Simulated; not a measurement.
AlAs:
```
AlAs
1.0
    0.00000     2.83821     2.83821
    2.83821     0.00000     2.83821
    2.83821     2.83821     0.00000
Al As
1 1
Direct
  0.00000   0.00000   0.00000
  0.25000   0.25000   0.25000
```

Relaxed with r²SCAN. Special points in fractions of this cell's reciprocal vectors: Γ (0.000, 0.000, 0.000); X (0.500, 0.000, 0.500); U (0.625, 0.250, 0.625); K (0.375, 0.375, 0.750); L (0.500, 0.500, 0.500); W (0.500, 0.250, 0.750).

Problem. List the band energies nearest the valence-band maximum at these points for r²SCAN with spin–orbit coupling in a plane-wave PAW code.

Solution. In eV from the valence-band maximum; about four levels below and three above (degenerate sets whole), none deeper than 8.9 eV; points with the same levels are listed once.

```csv
k,below,above
Γ,0.00 0.00 0.00 0.00,2.54 2.54 4.59 4.59
X,-2.38 -2.38 -2.26 -2.26,1.72 1.72 2.60 2.60
U,-3.60 -3.52 -1.94 -1.93,2.54 2.55 5.30
L,-1.03 -1.03 -0.86 -0.86,2.53 2.53 5.01 5.01
W,-3.40 -3.27 -2.94 -2.94,4.62 4.62 5.99
```

Space group F-43m (zinc blende). The cell was relaxed with r²SCAN under the symmetry of its start.

Potentials: the earlier of the program's two PAW sets. The files were generated under PBE; for other functionals the program regenerates the frozen cores, and for LDA and PBEsol the local potential too.
